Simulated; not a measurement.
# From formation energies to a reaction energy: LiNiS2

Method: DFT PBE, scalar-relativistic, plane waves, PAW. All cells share a 420 eV cutoff and Γ-centred k meshes spaced at most about 0.3 Å⁻¹ (about 0.25 or finer for metals, 2π included). No spin polarisation.

Formation energies are uncorrected and refer to the elements' standard structures at the same level.

Temperature and zero-point effects are left out. In LiNiS2 P4/mmm an odd number of electrons in the primitive cell allows no gap without spin; a larger cell or a magnetic state could open one. No Hubbard U is applied to the 3d shell of Ni. The reference form of S is held partly by dispersion forces, which this level lacks.

A trial structure of LiNiS2 (reached from: ordered vacancies on the anion sites of perovskite; relaxed: space group P4/mmm (No. 123), a = 4.608 Å, c = 2.657 Å) has a formation energy of -0.378 eV/atom. At its composition the lowest mixture among the elements and 8 reference phases computed alike (known compounds that weren't computed, and may change it: Ni17S18) consists of these:

```
        phase             source  ΔE_f (eV/atom)
    S (solid)            element          -0.001
 Li2S (Fm-3m)                COD          -1.358
Ni3S4 (Fd-3m)  Materials Project          -0.386
```

The lowest database cell of S (-0.001) lies slightly below the reference, hence the non-zero entry.

Problem. Write the balanced decomposition and find its energy per atom, per formula unit and per mole of formula units.

Solution. Balancing Li, Ni and S gives 6 LiNiS2 → S + 3 Li2S + 2 Ni3S4. The left side holds 24 atoms, and the products take 1/24 (S), 9/24 (Li2S) and 14/24 (Ni3S4) of them. The mixture therefore lies at 1/24 × (-0.001) + 9/24 × (-1.358) + 14/24 × (-0.386) = -0.734 eV/atom. The reaction energy is -0.734 − (-0.378) = -0.356 eV/atom. Times 4 atoms that is -1.424 eV per LiNiS2, and times 96.485 it is -137 kJ per mole of LiNiS2. Decomposition is downhill, so the trial structure is unstable against this mixture.
